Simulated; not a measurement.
Al(CH3)3 on a (100) slab of Si (Fd-3m (No. 227)), 6 planes, outer planes Si (top) and Si (bottom), its top face closed with H on dimers, its bottom face closed with Cl, 1 a cell of 58.8 Å², relaxed and still whole (its atoms last):

```
CELL_PARAMETERS angstrom
7.66719 0.00000 0.00000
0.00000 7.66719 0.00000
0.00000 0.00000 30.14340
ATOMIC_POSITIONS crystal
Si 0.40651 0.25000 0.32933
Si 0.40651 0.75000 0.32933
Si 0.09349 0.25000 0.32933
Si 0.09349 0.75000 0.32933
Si 0.50000 0.50000 0.37429
Si 0.50000 0.00000 0.37429
Si 0.00000 0.50000 0.37429
Si 0.00000 0.00000 0.37429
Si 0.75000 0.50000 0.41925
Si 0.75000 0.00000 0.41925
Si 0.25000 0.50000 0.41925
Si 0.25000 0.00000 0.41925
Si 0.75142 0.74982 0.46165
Si 0.75030 0.25013 0.46229
Si 0.24929 0.74992 0.46607
Si 0.24926 0.25017 0.46655
Si 0.99150 0.74945 0.50946
Si 0.99128 0.25071 0.51019
Si 0.50887 0.74822 0.50847
Si 0.50791 0.25312 0.50983
Si 0.90906 0.99905 0.54964
Si 0.90781 0.50111 0.55003
Si 0.59553 0.99910 0.54704
Si 0.59371 0.50257 0.54985
H 0.97114 0.99475 0.59673
H 0.97498 0.50373 0.59670
H 0.52352 0.98275 0.59374
H 0.52468 0.50820 0.59627
Cl 0.50134 0.25003 0.26525
Cl 0.50125 0.75004 0.26525
Cl 0.99918 0.24995 0.26519
Cl 0.99902 0.75022 0.26522
Al 0.44568 0.09557 0.65063
C 0.67734 0.19206 0.66542
H 0.67181 0.26464 0.69696
H 0.77757 0.09059 0.66930
H 0.72461 0.28530 0.64038
C 0.25997 0.25336 0.62892
H 0.25099 0.25123 0.59238
H 0.13069 0.21539 0.64147
H 0.28281 0.38991 0.63844
C 0.37952 0.85761 0.66955
H 0.27560 0.80237 0.64864
H 0.49003 0.76620 0.66915
H 0.32885 0.85973 0.70377
```

Method: DFT PBE+D3(BJ), scalar-relativistic, plane waves, PAW. Plane waves to 420 eV, a k mesh through Γ of 2×2×1 on the computed 45-atom cell and Gaussian smearing (0.05 eV); no spin polarisation. The cell repeats along c with a dipole correction in the vacuum.

It binds with 0.60 eV a molecule against the clean slab and the free molecule (no zero-point or thermal terms); its shortest contact is Al–H 2.01 Å. Take first-order desorption with no barrier to adsorption, no reaction on the face and an assumed prefactor of 10^13 s⁻¹.

Problem. How long does a molecule stay at 300 K?

Solution. τ = ν⁻¹·exp(E/k_BT) with k_BT = 0.0259 eV: E/k_BT = 23.2, so τ ≈ 1×10^-3 s. At about one hit a site a second (10⁻⁶ mbar) the coverage is near τ × 1 s⁻¹, so a layer needs roughly 8×10^-4 mbar.

Problem. Where does its peak lie in a desorption experiment heated at 1 K/s?

Solution. The peak obeys E/(k_B·T_p²) = (ν/β)·exp(−E/k_BT_p). Solving gives T_p ≈ 219 K (E/k_BT_p = 31.9). An error of 0.1 eV in E moves it by about 36 K, and larger molecules have larger prefactors, which lowers it.

Problem. Is this physisorption or chemisorption?

Solution. The contact of 2.01 Å is 1.32 times the sum of covalent radii, and deformation and lateral interaction add up to 0.00 eV; about 0.03 e cross the plane between them. This is physisorption.

The molecule may also break up before it leaves, which wasn't tried.

Wall time of the runs, where recorded: PBE+D3(BJ) cell relaxation (2 atoms), 4.2 s on 2 threads; PBE+D3(BJ) single point (3 runs, 13 to 45 atoms), 16 to 69 s each on 4 threads; PBE+D3(BJ) relaxation (3 runs, 13 to 45 atoms), 27 s to 13 min each on 1 to 4 threads. They ran on various AMD EPYC processors (where recorded). Launch command of the longest: `dft run input.yaml --threads 4 --pin off --max-ram 10240MiB --backend cpu --events-out ev --progress --plain --runs-dir out`. The times give a sense of scale, and aren't a controlled comparison. Some hosts were shared with other jobs. The program was a development build.
